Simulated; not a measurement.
Ga2S3 in space group Cc (No. 9; Pearson symbol mS20) at seven volumes, DFT-PBEsol with PAW potentials, shape and atoms relaxed at each. One row is withheld.

| V (Å³/atom) | P (GPa) | gap on the k-mesh (eV) |
|---|---|---|
| 19.416 | ? | ? |
| 20.057 | 2.53 | 1.85 |
| 20.697 | 1.12 | 1.80 |
| 21.337 | 0.00 | 1.76 |
| 21.977 | -0.89 | 1.72 |
| 22.617 | -1.61 | 1.69 |
| 23.257 | -2.20 | 1.67 |

Fit the shown pressures and predict the withheld one.

Third-order Birch–Murnaghan: P = (3/2)B₀(x^(7/2) − x^(5/2))[1 + (3/4)(B′ − 4)(x − 1)] with x = (V₀/V)^(2/3). Least squares on the six rows gives V₀ = 21.340 Å³/atom, B₀ = 33.50 GPa, B′ = 6.31. At V = 19.416, x = 1.0650 and P = 4.26 GPa. The run itself gave 4.27 GPa.

Do the same for the gap.

A parabola in y = ln(V/V₀) gives E_g = 1.76 + (-1.3)y + (3)y² eV; at y = -0.0945 that is 1.91 eV. The run gave 1.91 eV.

The first step of the workflow began from a Materials Project structure, measured or hypothetical; the Crystallography Open Database files this formula in space group No. 9, but the cells were not matched. Its standing as an ambient phase is unchecked. The PBEsol relaxation kept the symmetry of its start; its stability against distortions is not shown here. Spin–orbit coupling is left out wherever it is not named.

Potentials: the later of the program's two PAW sets.
